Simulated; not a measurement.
CaF₂:
Space group Pmc2₁ (No. 26); a = 3.469 Å, b = 4.106 Å, c = 5.876 Å, α = β = γ = 90.00°

```
atom  site  symmetry       x       y       z
----  ----  --------  ------  ------  ------
Ca      2a       m..  0.0000  0.1441  0.7021
F       2b       m..  0.5000  0.0885  0.9795
F       2a       m..  0.0000  0.3675  0.3514
```

Relaxed at zero pressure with PBEsol in a plane-wave PAW code.

Question: The volume is raised by 9 % and shape and atoms relax at that volume. What pressure results, and how do the axes share the change?

Answer: -5.1 GPa; a 4.1 %, b 2.0 %, c 2.6 %; the energy rises by 22 meV/atom.

Question: The gap sampled on the k-mesh is 6.33 eV before. And after?

Answer: 6.11 eV.

Question: Give the new structure.

Answer: 
Space group Pmc2₁ (No. 26); a = 3.6130 Å, b = 4.1892 Å, c = 6.0272 Å, α = 90.00°, β = 90.00°, γ = 90.00°

```json
[
 {"atom": "Ca", "site": "2a", "symmetry": "m..", "x": "0.0000", "y": "0.1421", "z": "0.7019"},
 {"atom": "F", "site": "2b", "symmetry": "m..", "x": "0.5000", "y": "0.0751", "z": "0.9791"},
 {"atom": "F", "site": "2a", "symmetry": "m..", "x": "0.0000", "y": "0.3692", "z": "0.3520"}
]
```

The phase is kept; no other phase was compared at this pressure.

Space group Pmc2_1. The first step of the workflow began from a Materials Project structure, measured or hypothetical; the Crystallography Open Database copy checked does not list it. It is not the phase usual at ambient conditions (space group No. 225). The cell was relaxed with PBEsol under the symmetry of its start; its stability against distortions is not shown here.

Potentials: the earlier of the program's two PAW sets. The files were generated under PBE; for other functionals the program regenerates the frozen cores, and for LDA and PBEsol the local potential too.
